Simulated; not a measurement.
RbBr (rock salt, Fm-3m) at seven volumes, PBEsol (plane waves, PAW), scaled uniformly. One row is withheld.

```json
[
 {"V (Å³/atom)": "36.463", "P (GPa)": "1.68", "gap on the k-mesh (eV)": "4.45"},
 {"V (Å³/atom)": "37.665", "P (GPa)": "1.01", "gap on the k-mesh (eV)": "4.37"},
 {"V (Å³/atom)": "38.867", "P (GPa)": "0.46", "gap on the k-mesh (eV)": "4.30"},
 {"V (Å³/atom)": "40.070", "P (GPa)": "0.00", "gap on the k-mesh (eV)": "4.22"},
 {"V (Å³/atom)": "41.272", "P (GPa)": "-0.38", "gap on the k-mesh (eV)": "4.16"},
 {"V (Å³/atom)": "42.474", "P (GPa)": "-0.69", "gap on the k-mesh (eV)": "4.10"},
 {"V (Å³/atom)": "43.676", "P (GPa)": "?", "gap on the k-mesh (eV)": "?"}
]
```

Fit the shown pressures and predict the withheld one.

P = (3/2)B₀(x^(7/2) − x^(5/2))[1 + (3/4)(B′ − 4)(x − 1)] with x = (V₀/V)^(2/3). Least squares on the six rows gives V₀ = 40.071 Å³/atom, B₀ = 13.8 GPa, B′ = 5.32. At V = 43.676, x = 0.9442 and P = -0.95 GPa. The run itself gave -0.96 GPa.

Do the same for the gap.

A parabola in y = ln(V/V₀) gives E_g = 4.23 + (-2.3)y + (2)y² eV; at y = 0.0861 that is 4.04 eV. The run gave 4.04 eV.

The cell was relaxed with PBEsol under the symmetry of its start. Spin–orbit coupling is left out wherever it is not named.

Potentials: the later of the program's two PAW sets.
